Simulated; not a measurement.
**How far is this K4Sn from the hull?**

Computed with an electronic-structure code, DFT PBE, scalar-relativistic, plane waves, PAW. All cells share a 420 eV cutoff and Γ-centred k meshes spaced at most about 0.3 Å⁻¹ (about 0.25 or finer for metals, 2π included). No spin polarisation.

Formation energies are uncorrected and refer to the elements' standard structures at the same level. The references include grey tin.

These are static total energies at zero pressure.

The competitors are the elements and 6 reference phases of this chemical system (from databases or known types: K3Sn, K4Sn23, K4Sn9, KSn, KSn2, KSn3), relaxed at the same level; other known phases may be missing.

The candidate was reached from: Hg4Pt type (Im-3m) distorted into a subgroup, changed on relaxing.

```
K Sn
1.0
    -4.23539    4.23539    4.23539
     4.23539   -4.23539    4.23539
     4.23539    4.23539   -4.23539
K Sn
4 1
Direct
  0.50000 0.50000 0.50000
  0.50000 0.00000 0.00000
  0.00000 0.00000 0.50000
  0.00000 0.50000 0.00000
  0.00000 0.00000 0.00000
```

The lowest competing mixture at this composition:

```tsv
phase	space group	source	share of atoms	ΔE_f (eV/atom)
K	-	element	0.6000	-0.0013
KSn	I4_1/acd (No. 142)	Materials Project	0.4000	-0.302
```

The lowest database cell of K (-0.0013) lies slightly below the reference, hence the non-zero entry.

**Question.** What are the hull's energy here, the candidate's formation energy and its margin?

**Answer.** The hull lies at -0.122 eV/atom, the weighted sum of the last column. The candidate has -0.037 eV/atom, which is 85 meV/atom above it. The candidate matches no cell in the subsets of the Crystallography Open Database and the Materials Project at hand. Checks: imaginary modes at Γ (to 38i cm⁻¹). So it is a saddle point, neither stable nor metastable.
